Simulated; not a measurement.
**NaHf₂N₃ and its competing phases**

These are results of DFT PBE, scalar-relativistic, plane waves, PAW, not measurements. Settings: cutoff 420 eV, Γ-centred meshes spaced at most about 0.3 Å⁻¹, and about 0.25 Å⁻¹ or finer for metals (2π included), Gaussian smearing. No spin polarisation.

The zero of energy is the elements' standard structures at the same level (N₂ as a molecule); no fitted shifts are applied.

Temperature and zero-point effects are left out. Spin–orbit coupling, which can matter for Hf, is left out.

The competitors are the elements and 6 reference phases of this chemical system (from databases or known types: Hf2N, Hf3N2, Hf3N4, Hf4N3, HfN, Na3N), relaxed at the same level; other known phases may be missing.

The candidate was reached from: PrB2Rh3 type (P6/mmm).

Space group P6/mmm (No. 191). a = 5.731 Å, b = 5.731 Å, c = 2.910 Å, α = 90.00°, β = 90.00°, γ = 120.00°
```json
{"atom": "Na", "site": "1a", "symmetry": "6/mmm", "x": "0.0000", "y": "0.0000", "z": "0.0000"}
{"atom": "Hf", "site": "2c", "symmetry": "-6m2", "x": "0.3333", "y": "0.6667", "z": "0.0000"}
{"atom": "N", "site": "3g", "symmetry": "mmm", "x": "0.5000", "y": "0.0000", "z": "0.5000"}
```

The lowest competing mixture at this composition:

| phase | space group | source | share of atoms | ΔE_f (eV/atom) |
| --- | --- | --- | --- | --- |
| Na | - | element | 0.1667 | -0.0014 |
| N₂ gas | - | element | 0.0556 | 0.000 |
| Hf3N4 | Pnma (No. 62) | Materials Project | 0.7778 | -1.581 |

The lowest database cell of Na (-0.0014) lies slightly below the reference, hence the non-zero entry.

Question: What are the hull's energy here, the candidate's formation energy and its margin?

Answer: The hull lies at -1.230 eV/atom, the weighted sum of the last column. The candidate has -1.141 eV/atom, which is 89 meV/atom above it. The candidate matches no cell in the subsets of the Crystallography Open Database and the Materials Project at hand. Checks: imaginary modes at Γ (to 118i cm⁻¹). So it is a saddle point, neither stable nor metastable.
